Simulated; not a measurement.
# Se started on a N site next to a Si vacancy in β-Si3N4, 41 atoms, charge −2

These are results of DFT, PBEsol, PAW, plane waves, not measurements.

The input as it was run:

```yaml
crystal:
  lattice:
    - [7.624715, 0.000000, 0.000000]
    - [-3.812357, 6.603197, 0.000000]
    - [0.000000, 0.000000, 8.731299]
  atoms:
    - { symbol: Si, position: [0.171928, 0.767767, 0.080042] }
    - { symbol: Si, position: [0.173105, 0.762527, 0.412872] }
    - { symbol: Si, position: [0.175128, 0.764513, 0.748543] }
    - { symbol: Si, position: [0.231658, 0.404693, 0.083153] }
    - { symbol: Si, position: [0.237689, 0.402455, 0.413425] }
    - { symbol: Si, position: [0.233062, 0.402550, 0.751660] }
    - { symbol: Si, position: [0.589630, 0.820335, 0.084394] }
    - { symbol: Si, position: [0.592045, 0.823086, 0.750440] }
    - { symbol: Si, position: [0.827431, 0.229360, 0.252051] }
    - { symbol: Si, position: [0.826206, 0.232341, 0.582678] }
    - { symbol: Si, position: [0.828447, 0.232878, 0.914086] }
    - { symbol: Si, position: [0.769149, 0.596126, 0.252164], spin: 0.5 }
    - { symbol: Si, position: [0.768026, 0.594222, 0.579140], spin: 0.5 }
    - { symbol: Si, position: [0.772270, 0.590685, 0.917641] }
    - { symbol: Si, position: [0.403872, 0.174452, 0.248927] }
    - { symbol: Si, position: [0.402112, 0.171764, 0.580602] }
    - { symbol: Si, position: [0.408343, 0.176875, 0.920494] }
    - { symbol: N, position: [0.337782, 0.668160, 0.079446] }
    - { symbol: N, position: [0.334835, 0.665098, 0.412311], spin: 0.5 }
    - { symbol: N, position: [0.329696, 0.664456, 0.753914] }
    - { symbol: N, position: [0.665691, 0.332321, 0.253426] }
    - { symbol: N, position: [0.669842, 0.338519, 0.585713] }
    - { symbol: N, position: [0.665358, 0.337645, 0.917825] }
    - { symbol: N, position: [0.330844, 0.022946, 0.081907] }
    - { symbol: N, position: [0.333302, 0.028973, 0.416012] }
    - { symbol: N, position: [0.329374, 0.027713, 0.747610] }
    - { symbol: N, position: [0.972175, 0.299602, 0.083841] }
    - { symbol: N, position: [0.970796, 0.300269, 0.415973] }
    - { symbol: N, position: [0.973421, 0.298104, 0.747233] }
    - { symbol: N, position: [0.700828, 0.668896, 0.082984] }
    - { symbol: N, position: [0.704267, 0.675334, 0.751728] }
    - { symbol: N, position: [0.674299, 0.967751, 0.244367], spin: 0.5 }
    - { symbol: N, position: [0.664079, 0.964862, 0.587991], spin: 0.5 }
    - { symbol: N, position: [0.670064, 0.973610, 0.917006] }
    - { symbol: N, position: [0.026247, 0.699474, 0.248563] }
    - { symbol: N, position: [0.032914, 0.701496, 0.583267] }
    - { symbol: N, position: [0.027521, 0.702275, 0.917076] }
    - { symbol: N, position: [0.297256, 0.326240, 0.246796] }
    - { symbol: N, position: [0.301665, 0.329989, 0.586143] }
    - { symbol: N, position: [0.303368, 0.337696, 0.917797] }
    - { symbol: Se, position: [0.700142, 0.670417, 0.417999], spin: 0.5 }
  symmetry: { detect: false }
kpoints:
  mp_grid: { grid: [1, 1, 1], shift: [0.25, 0.25, 0.25] }
hamiltonian:
  xc: pbesol
total_charge: -2
magnetization:
  spin_polarized: true
scf:
  occupations: { method: fermi_dirac, width: 0.01 }
relax:
  f_tol: 0.03
  max_steps: 80
  escape_saddle: false
  adjacent_minimum: "off"
output:
  forces: true
  eigenvalues: true
  populations: true
  charged_corrections: { epsilon: 8 }
```

Started with:

```sh
dft run in.yaml --threads 2 --pin off --max-ram 20900MiB --runs-dir r --events-out ev --progress --plain --backend cuda --devices 0, --max-vram 18GiB
```

Output (machine lines and repeated set-up lines are left out; […] marks rows cut from tables):

```
Pseudopotentials: kind: paw
Functional definition: PBEsol
  exchange = pbesol_x
  correlation = pbesol_c
Crystal: 41 atoms, lattice volume = 439.599 Å³
Basis set: ecut = 420 eV, 8663 PW (Γ), exchange–correlation on 108×108×120 points (8 copies of the dense FFT grid, shifted against one another)
Bands: 143, of which v1, the nominal top of the filled ones, is band 101 counted from 1 (100 counted from 0)
Symmetry: 1 space group operations
k-points: 1
Non-local potential: Si, projectors of the file, l = 0: 2, l = 1: 2, l = 2: 2
Non-local potential: N, projectors of the file, l = 0: 2, l = 1: 2, l = 2: 1
Non-local potential: Se, projectors of the file, l = 0: 2, l = 1: 2, l = 2: 3, l = 3: 1
PAW form: soft (Blöchl's): semilocal exchange-correlation on the pseudo side does not see the compensation charge
PAW frozen core: Si, regenerated for the run's functional, and the local potential with it (the file was generated under x = pbe(κ = 0.804, μ = 0.2195149727645171), c = pbe(β = 0.06672455060314922))
PAW frozen core: N, regenerated for the run's functional, and the local potential with it (the file was generated under x = pbe(κ = 0.804, μ = 0.2195149727645171), c = pbe(β = 0.06672455060314922))
PAW frozen core: Se, regenerated for the run's functional, and the local potential with it (the file was generated under x = pbe(κ = 0.804, μ = 0.2195149727645171), c = pbe(β = 0.06672455060314922))
PAW one-centre angular grid: Si, 110 points (default); XC on 64 Gauss nodes
PAW one-centre angular grid: N, 110 points (default); XC on 64 Gauss nodes
PAW one-centre angular grid: Se, 590 points (default); XC on 64 Gauss nodes
Initial density: superposition of atomic densities (chi_scale 0.1, normalization cell, long waves kept (reshape's long-wave potential 0.13 eV rms))
Starting moments: Σ|m| = 3 μB on 6 of 41 sites
Initial wavefunctions: pseudopotential atomic-orbital guess
Functional: x = pbesol(κ = 0.804, μ = 0.12345679012345678), c = pbesol(β = 0.046)
SCF iter   1: F=—  HF=-24732.505433 eV  |F-HF|=—  |Δ(HF+E_count)|=         —  Δρ=6.75e-2 (↑6.64e-2 ↓6.75e-2)  dr2=8.07e1  dr2_m=5.26e-1  M=1.000 μB ∫|m|=1.179 μB  β_m=0.30  ethr=3.10e-3  ⟨swp⟩=6.0  Hψ=1291  notcnv=0  defer=25
preconditioner: auto → Resta (q_TF=auto, 2.395 Å⁻¹)  ε∞=3.7  [insulator: Δε(μ)=0.047 eV  Ē_g=14.952 eV  σ=0.010 eV  W_gap=0.83  n_scr=108 (ndim 8)  ℏωp=24.5 eV  f_vac=0.011  D(μ)=15.65/eV (n_scr^D=120)  ε∞_Penn≈3.7]
spin=Collinear: Resta preconditioning applied to the charge; magnetization (m = ρ↑ − ρ↓) channel mixes plain (no charge-response kernel on spin).
SCF iter   2: F=—  HF=-24713.976263 eV  |F-HF|=—  |Δ(HF+E_count)|=    1.85e1  Δρ=3.64e-2 (↑3.58e-2 ↓3.64e-2)  dr2=2.15e1  dr2_m=3.05e-1  M=1.000 μB ∫|m|=1.186 μB  β_m=0.30  ethr=3.10e-3  ⟨swp⟩=3.0  Hψ=530  notcnv=0  defer=76
SCF iter   3: F=—  HF=-24708.337167 eV  |F-HF|=—  |Δ(HF+E_count)|=    5.64e0  Δρ=1.88e-2 (↑1.78e-2 ↓1.88e-2)  dr2=2.93e0  dr2_m=1.72e-1  M=1.000 μB ∫|m|=1.189 μB  β_m=0.30  ethr=3.10e-3  ⟨swp⟩=3.5  Hψ=419  notcnv=0  defer=76
[…]
Mixer restart at iter 7: flushing history
spin-set hold released at iteration 7 (site moments contracting): the magnetisation degrees of freedom join the quasi-Newton model from the next iteration; the mixer history was flushed
[…]
SCF 1 converged in 15 iterations: F = -24707.896090 eV  dr2 = 4.86e-7
  greatest PAW one-centre occupation: 1.000 electrons in one spin orbital (limit 2), on the Se atom at site 40 (counted from 0), in its partial waves of l = 2
relax step   1: F+E_penalty+E_count = -24707.89609016 eV  Δ(F+E_penalty+E_count) = +0.000e0 eV  max|allowed force component| = 2.140e1 eV/Å  Δτ_max = 0.0000 Å  (15 SCF iters, dr2 threshold 2.25e-5 eV, accepted)
Initial density: handed on by an earlier stage of this run
Starting moments: Σ|m| = 3 μB on 6 of 41 sites; this step starts from the density that it was given
Initial wavefunctions: those handed on with the density
[…]
preconditioner: auto → Resta (q_TF=auto, 2.395 Å⁻¹)  ε∞=4.1  [insulator: Δε(μ)=0.183 eV  Ē_g=13.969 eV  σ=0.010 eV  W_gap=1.00  n_scr=108 (ndim 8)  ℏωp=24.5 eV  f_vac=0.032  D(μ)=0.02/eV (n_scr^D=0)  ε∞_Penn≈4.1]
spin=Collinear: Resta preconditioning applied to the charge; magnetization (m = ρ↑ − ρ↓) channel mixes plain (no charge-response kernel on spin).
[…]
relax step   2: F+E_penalty+E_count = -24714.99710371 eV  Δ(F+E_penalty+E_count) = -7.101e0 eV  max|allowed force component| = 7.533e0 eV/Å  Δτ_max = 0.1962 Å  (11 SCF iters, dr2 threshold 1.00e-4 eV, accepted)
preconditioner: auto → Resta (q_TF=auto, 2.395 Å⁻¹)  ε∞=4.1  [insulator: Δε(μ)=0.193 eV  Ē_g=13.996 eV  σ=0.010 eV  W_gap=1.00  n_scr=108 (ndim 8)  ℏωp=24.5 eV  f_vac=0.031  D(μ)=0.01/eV (n_scr^D=0)  ε∞_Penn≈4.1]
spin=Collinear: Resta preconditioning applied to the charge; magnetization (m = ρ↑ − ρ↓) channel mixes plain (no charge-response kernel on spin).
relax step   3: F+E_penalty+E_count = -24717.33369530 eV  Δ(F+E_penalty+E_count) = -2.337e0 eV  max|allowed force component| = 2.274e0 eV/Å  Δτ_max = 0.1947 Å  (9 SCF iters, dr2 threshold 1.00e-4 eV, accepted)
preconditioner: auto → Resta (q_TF=auto, 2.395 Å⁻¹)  ε∞=4.1  [insulator: Δε(μ)=0.178 eV  Ē_g=13.998 eV  σ=0.010 eV  W_gap=1.00  n_scr=108 (ndim 8)  ℏωp=24.5 eV  f_vac=0.030  D(μ)=0.03/eV (n_scr^D=0)  ε∞_Penn≈4.1]
spin=Collinear: Resta preconditioning applied to the charge; magnetization (m = ρ↑ − ρ↓) channel mixes plain (no charge-response kernel on spin).
relax step   4: F+E_penalty+E_count = -24717.90117011 eV  Δ(F+E_penalty+E_count) = -5.675e-1 eV  max|allowed force component| = 5.607e-1 eV/Å  Δτ_max = 0.1954 Å  (8 SCF iters, dr2 threshold 1.00e-4 eV, accepted)
preconditioner: auto → Resta (q_TF=auto, 2.395 Å⁻¹)  ε∞=4.1  [insulator: Δε(μ)=0.412 eV  Ē_g=13.980 eV  σ=0.010 eV  W_gap=1.00  n_scr=108 (ndim 8)  ℏωp=24.5 eV  f_vac=0.030  D(μ)=0.00/eV (n_scr^D=0)  ε∞_Penn≈4.1]
spin=Collinear: Resta preconditioning applied to the charge; magnetization (m = ρ↑ − ρ↓) channel mixes plain (no charge-response kernel on spin).
relax step   5: F+E_penalty+E_count = -24717.93848461 eV  Δ(F+E_penalty+E_count) = -3.731e-2 eV  max|allowed force component| = 4.786e-1 eV/Å  Δτ_max = 0.2000 Å  (10 SCF iters, dr2 threshold 1.97e-5 eV, accepted)
preconditioner: auto → Resta (q_TF=auto, 2.395 Å⁻¹)  ε∞=4.1  [insulator: Δε(μ)=0.319 eV  Ē_g=13.991 eV  σ=0.010 eV  W_gap=1.00  n_scr=108 (ndim 8)  ℏωp=24.5 eV  f_vac=0.030  D(μ)=0.00/eV (n_scr^D=0)  ε∞_Penn≈4.1]
spin=Collinear: Resta preconditioning applied to the charge; magnetization (m = ρ↑ − ρ↓) channel mixes plain (no charge-response kernel on spin).
relax step   6: F+E_penalty+E_count = -24718.00975569 eV  Δ(F+E_penalty+E_count) = -7.127e-2 eV  max|allowed force component| = 2.074e-1 eV/Å  Δτ_max = 0.0828 Å  (8 SCF iters, dr2 threshold 1.43e-5 eV, accepted)
preconditioner: auto → Resta (q_TF=auto, 2.395 Å⁻¹)  ε∞=4.1  [insulator: Δε(μ)=0.315 eV  Ē_g=13.978 eV  σ=0.010 eV  W_gap=1.00  n_scr=108 (ndim 8)  ℏωp=24.5 eV  f_vac=0.030  D(μ)=0.00/eV (n_scr^D=0)  ε∞_Penn≈4.1]
spin=Collinear: Resta preconditioning applied to the charge; magnetization (m = ρ↑ − ρ↓) channel mixes plain (no charge-response kernel on spin).
relax step   7: F+E_penalty+E_count = -24718.01524669 eV  Δ(F+E_penalty+E_count) = -5.491e-3 eV  max|allowed force component| = 9.540e-2 eV/Å  Δτ_max = 0.0188 Å  (6 SCF iters, dr2 threshold 8.07e-6 eV, accepted)
preconditioner: auto → Resta (q_TF=auto, 2.395 Å⁻¹)  ε∞=4.1  [insulator: Δε(μ)=0.306 eV  Ē_g=13.977 eV  σ=0.010 eV  W_gap=1.00  n_scr=108 (ndim 8)  ℏωp=24.5 eV  f_vac=0.030  D(μ)=0.00/eV (n_scr^D=0)  ε∞_Penn≈4.1]
spin=Collinear: Resta preconditioning applied to the charge; magnetization (m = ρ↑ − ρ↓) channel mixes plain (no charge-response kernel on spin).
[…]
SCF 8 converged in 7 iterations: F = -24718.017044 eV  dr2 = 6.12e-8
relax step   8: F+E_penalty+E_count = -24718.01704369 eV  Δ(F+E_penalty+E_count) = -1.797e-3 eV  max|allowed force component| = 6.183e-2 eV/Å  Δτ_max = 0.0063 Å  (7 SCF iters, dr2 threshold 1.71e-6 eV, accepted)
[…]
preconditioner: auto → Resta (q_TF=auto, 2.395 Å⁻¹)  ε∞=4.1  [insulator: Δε(μ)=0.306 eV  Ē_g=13.976 eV  σ=0.010 eV  W_gap=1.00  n_scr=108 (ndim 8)  ℏωp=24.5 eV  f_vac=0.030  D(μ)=0.00/eV (n_scr^D=0)  ε∞_Penn≈4.1]
spin=Collinear: Resta preconditioning applied to the charge; magnetization (m = ρ↑ − ρ↓) channel mixes plain (no charge-response kernel on spin).
[…]
SCF iter   7: F=-24718.017795 eV  HF=-24718.017795 eV  |F-HF|=1.16e-8  |Δ(HF+E_count)|=   2.89e-8  Δρ=1.80e-6 (↑1.55e-6 ↓1.80e-6)  dr2=3.61e-8  dr2_m=2.44e-9  M=1.000 μB ∫|m|=1.093 μB  β_m=0.72  ethr=4.98e-11  ⟨swp⟩=11.0  Hψ=1293  notcnv=0
SCF iter   8: F=-24718.017795 eV  HF=-24718.017795 eV  |F-HF|=1.41e-9  |Δ(HF+E_count)|=   7.56e-9  Δρ=5.80e-7 (↑3.78e-7 ↓5.80e-7)  dr2=3.63e-9  dr2_m=2.43e-10  M=1.000 μB ∫|m|=1.093 μB  ethr=1.80e-11  ⟨swp⟩=1.0  Hψ=661  notcnv=0
SCF 9 converged in 8 iterations: F = -24718.017795 eV  dr2 = 3.63e-9
relax step   9: F+E_penalty+E_count = -24718.01779530 eV  Δ(F+E_penalty+E_count) = -7.516e-4 eV  max|allowed force component| = 2.169e-2 eV/Å  Δτ_max = 0.0073 Å  (8 SCF iters, accepted)
SCF converged after 8 iterations
Magnetization: 1.0000 μB (101.0000 up, 100.0000 down)
Absolute magnetization: 1.0865 μB (∫|ρ↑−ρ↓|, with the PAW one-centre terms)
Spin contamination: 0.0022 ħ² per cell (⟨S²⟩ above its minimum at these occupations)
Per-site moments (μB) at R_I (Å): [(0.00037974118362622285, 0.7100654371109804), (0.003063248070045417, 0.6807379500806561), (0.00021148026946403176, 0.7097434160109597), (3.0253305479909817e-5, 0.709512081322609), (-0.0008459457672759234, 0.6803552987700308), (6.37468548046932e-5, 0.709708676545249), (0.0008078373504246548, 0.674651184614485), (0.0007402376889968168, 0.6746882754295389), (-0.0003
Free energy (F): -24718.017795 eV
Harris-Foulkes:  -24718.017795 eV  (|F-HF|=1.41e-9)
Internal energy: -24718.017795 eV  (E = F + TS)
E sigma→0 (E₀):  -24718.017795 eV
Entropy (-TS):   -0.000000 eV (-0.000 meV/atom)
Fermi energy:    8.837426 eV
--- Per-component energies (eV) ---
  E_band       = -192.373813
  E_kinetic    = 4019.429970
  E_local      = -8783.432370  (includes V_loc(G=0)·N_el)
  E_nonlocal   = 888.098644
  E_hartree    = 3348.384553
  E_xc         = -2466.442525
  E_vxc        = -2727.311836  (∫ρ·V_xc dr)
  E_paw        = -13185.379248  (= ΣΔE_a)
  E_vpaw       = -285.929167  (= ΣTr[D̂ρ^β])
  E_aug_tail   = 0.001782  (compensation charges beyond the density's cutoff)
  E_ewald      = -8540.869855
  E_core_change = 2.191254  (= ΣΔE_core)
  E_smearing   = -0.000000  (= −TS)
  E_closure    = 0.000000  (closes the sum)
  E_deformation_potential = -32.441581  (in the stress; not in F)
  Σ components = -24718.017795   (vs F -24718.017795, Δ=0.00e0)
--- Forces (eV/Å), atoms counted from 1 ---
  atom   1  Si    -0.00250558    -0.00107723    -0.00022518
  atom   2  Si    -0.00959629     0.00616613    -0.00061603
  atom   3  Si    -0.00309966    -0.00118514     0.00143245
  atom   4  Si    -0.01209961     0.00463292    -0.00511309
  atom   5  Si    -0.01250113    -0.00912272     0.00113378
  atom   6  Si    -0.01339605     0.00460616     0.00603732
  atom   7  Si    -0.00336280     0.00052784     0.00103798
  atom   8  Si    -0.00195792    -0.00001448    -0.00231543
  atom   9  Si     0.01099884    -0.00360725    -0.00263459
  atom  10  Si     0.01202718    -0.00411527     0.00313653
  atom  11  Si    -0.00241993    -0.00139314     0.00113777
  atom  12  Si    -0.00375825    -0.01242599    -0.00085332
  atom  13  Si    -0.00186595    -0.01245548     0.00092288
  atom  14  Si    -0.00208762    -0.00159162    -0.00089163
  atom  15  Si     0.00246055    -0.00858565    -0.00354476
  atom  16  Si     0.00358641    -0.00832642     0.00515714
  atom  17  Si     0.01051046    -0.00380593     0.00101679
  atom  18  N      0.00617796    -0.00320222     0.00111968
  atom  19  N      0.02168718     0.00796013     0.00095199
  atom  20  N      0.00552882    -0.00343954    -0.00112506
  atom  21  N     -0.01108429     0.00378852     0.00363060
  atom  22  N     -0.01194469     0.00471346    -0.00339612
  atom  23  N     -0.00178521     0.00252920    -0.00045277
  atom  24  N     -0.00239542    -0.00030378    -0.00010900
  atom  25  N      0.00562288    -0.00359501    -0.00069979
  atom  26  N     -0.00272435    -0.00057027    -0.00250543
  atom  27  N      0.00434497     0.00224053    -0.00135777
  atom  28  N     -0.00546732     0.01275325    -0.00056920
  atom  29  N      0.00428934     0.00318734     0.00028822
  atom  30  N      0.00292005     0.00221692     0.00846017
  atom  31  N      0.00320892     0.00245251    -0.00720037
  atom  32  N     -0.00289589     0.00173753    -0.00425216
  atom  33  N     -0.00418504     0.00174302     0.00441323
  atom  34  N     -0.00310081    -0.00254983     0.00030497
  atom  35  N      0.00922060    -0.00117679     0.00164267
  atom  36  N      0.01011958    -0.00180520    -0.00242124
  atom  37  N     -0.00092940    -0.00021100    -0.00016992
  atom  38  N      0.00774054     0.00547500     0.00627564
  atom  39  N      0.00769031     0.00544572    -0.00718621
  atom  40  N     -0.00072781     0.00165608    -0.00077230
  atom  41  Se    -0.01223404     0.01074429     0.00029481
  max |Σ_I F_I| component: 1.67e-5 eV/Å
--- Charged-cell corrections in eV (Makov–Payne, q = -2.000 e, ε = 8.000) ---
  F (periodic)     = -24718.017795  (uncorrected; the corrections below are reported, never added to it)
  E_corr1          = +1.334150  (monopole, q²α_M/2εL)
  F Makov-Payne    = -24716.683645  (F + E_corr1; no measured alignment; for a localised charge, not one spread in a band: unchecked)
--- Band table (eV) ---
  k-point 0 ↑: bands = ["-38.6601", "-38.6568", "-38.6296", "-38.6033", "-38.6015", "-9.6601", "-9.2779", "-9.0179", "-8.8694", "-8.6342", "-8.1945", "-8.0034", "-7.8715", "-7.7138", "-7.6180", "-7.3756", "-7.1896", "-7.0735", "-6.8984", "-6.7887", "-6.6593", "-6.5921", "-6.5300", "-6.4775", "-6.3889", "-5.9796", "-5.5311", "-5.4396", "-4.5966", "-1.5698", "-1.1059", "-1.0022", "-0.8824", "-0.5601 …
  k-point 0 ↓: bands = ["-38.6508", "-38.6454", "-38.5851", "-38.5594", "-38.5526", "-9.6501", "-9.2691", "-9.0001", "-8.8572", "-8.6179", "-8.1719", "-7.9911", "-7.8592", "-7.6951", "-7.6104", "-7.3586", "-7.1655", "-7.0485", "-6.8901", "-6.7748", "-6.6466", "-6.5835", "-6.5091", "-6.4659", "-6.3780", "-5.8123", "-5.3944", "-5.2853", "-4.4140", "-1.5636", "-1.0939", "-0.9918", "-0.8747", "-0.5523 …
--- Relaxed structure (9 steps of the walk, 9 accepted, 0 SCFs on fresh bases) ---
  F+E_penalty+E_count = -24718.01779530 eV   max|allowed force component| = 2.169e-2 eV/Å
  atoms:
    - { symbol: Si, position: [0.17920429240280314, 0.7638665586470906, 0.08239286713725665] }
    - { symbol: Si, position: [0.17842480994798662, 0.7634328406937944, 0.41629843950798484] }
    - { symbol: Si, position: [0.17920804056781864, 0.7638486448978744, 0.750261564807192] }
    - { symbol: Si, position: [0.23632262618617794, 0.404993397214593, 0.0839012963585916] }
    - { symbol: Si, position: [0.22376395661440188, 0.3919568880069082, 0.41634391307923097] }
    - { symbol: Si, position: [0.23618062258647082, 0.4048163069627194, 0.7488728656007654] }
    - { symbol: Si, position: [0.5979497197258481, 0.8291008749557822, 0.08354513203279525] }
    - { symbol: Si, position: [0.5977988223287675, 0.8289785157407089, 0.7491065393357539] }
    - { symbol: Si, position: [0.822687613988462, 0.22494999779105693, 0.24725155027120668] }
    - { symbol: Si, position: [0.8224070300173021, 0.22464322719244856, 0.5855288301501675] }
    - { symbol: Si, position: [0.8304604780914605, 0.22875640162941613, 0.9163824800384816] }
    - { symbol: Si, position: [0.7736929421072971, 0.5944323045479808, 0.24184264177991446] }
    - { symbol: Si, position: [0.7737325422273884, 0.5944620835370346, 0.590611730253058] }
    - { symbol: Si, position: [0.7713373099041608, 0.5914064089791204, 0.9162087631472762] }
    - { symbol: Si, position: [0.4126233873428049, 0.1686948794288478, 0.24934332618936692] }
    - { symbol: Si, position: [0.4126631392081799, 0.1687631243975131, 0.5832797565031866] }
    - { symbol: Si, position: [0.4099499987962143, 0.17193093627595774, 0.916317764749715] }
    - { symbol: N, position: [0.3372531539708581, 0.6633740310097715, 0.07999277216074581] }
    - { symbol: N, position: [0.3012417987794439, 0.6363418153279748, 0.41603513176463197] }
    - { symbol: N, position: [0.3370684608947354, 0.663264410400029, 0.7525529861524911] }
    - { symbol: N, position: [0.6705419756330807, 0.33702326652968234, 0.24923210526088338] }
    - { symbol: N, position: [0.6706145596840367, 0.3370263252929346, 0.5836756040314898] }
    - { symbol: N, position: [0.6706070830034978, 0.3307382744282283, 0.9163523635789733] }
    - { symbol: N, position: [0.3307933449045489, 0.02703667131565286, 0.08096555438412675] }
    - { symbol: N, position: [0.3309404760993745, 0.02698058935209166, 0.4163200808559951] }
    - { symbol: N, position: [0.33098069406129565, 0.027055140901744178, 0.7516782740997994] }
    - { symbol: N, position: [0.97797115855592, 0.30835609471997255, 0.08211391574274537] }
    - { symbol: N, position: [0.9613075479161912, 0.2814442660970843, 0.4164766398346806] }
    - { symbol: N, position: [0.9777738910737944, 0.3079214740977566, 0.7507027570679247] }
    - { symbol: N, position: [0.7011455763950012, 0.6675792184249625, 0.0773908331065438] }
    - { symbol: N, position: [0.701210546153114, 0.6678404118737096, 0.7552140952170183] }
    - { symbol: N, position: [0.6574541060683105, 0.9830524492208808, 0.22948742579066567] }
    - { symbol: N, position: [0.6570594941424999, 0.9826574720043217, 0.6029966266101782] }
    - { symbol: N, position: [0.6756779471040198, 0.9675790245965447, 0.9164965327935014] }
    - { symbol: N, position: [0.034161758891665894, 0.7046552946317479, 0.2470501628211558] }
    - { symbol: N, position: [0.03412463926031545, 0.7046621181563539, 0.5855659257340409] }
    - { symbol: N, position: [0.03318443431093643, 0.698278632321224, 0.9162428219701132] }
    - { symbol: N, position: [0.2981480809537241, 0.31854039396675526, 0.24883716442474646] }
    - { symbol: N, position: [0.2982273840964893, 0.3186566260554496, 0.5838290157276134] }
    - { symbol: N, position: [0.30345649178873424, 0.32675340359470223, 0.916319790777432] }
    - { symbol: Se, position: [0.6765150642148663, 0.7426242047815776, 0.4162219591505606] }
--- Löwdin populations: 41 sites ---
  site symbol       q [e]    m [muB]
     0     Si      2.6078     0.0003
     1     Si      2.6210    -0.0027
[…]
    39      N      5.9682     0.0011
    40     Se     15.8585     0.2711
  spilling = 0.014240 (of n_electrons = 201.000000)
```

Absolute energies hang on the potentials; compare differences alone.

One k point and one spin start were run, so the state needn't be the lowest, and an added charge can sit in a band of the host.

Time: 27 s of wall time on one NVIDIA H100 with 2 processor threads, on a host shared with other runs; peak host memory 1.4 GiB.
